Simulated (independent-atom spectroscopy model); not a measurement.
## Ion backscattering of Er₂S₂O

Material: Er₂S₂O, density 7.398 g/cm³ (from a DFT-relaxed cell). Calculated for a thin film: kinematic factor at the mean atomic weight, Rutherford cross section in the laboratory frame with L'Ecuyer screening, area = atoms × cross section. Energy loss, isotope splitting and nuclear resonances are left out, resolution is ideal, and atoms about as light as the ion give no peak.

Conditions: 3 MeV ⁷Li ions, scattering angle 160°.

```
energy (keV)  assignment  relative intensity  kinematic factor  cross section (b/sr)
         482           O                0.47            0.1607                0.0588
        1265           S                 5.1            0.4218                 0.321
        2549          Er               100.0            0.8497                  6.26
```
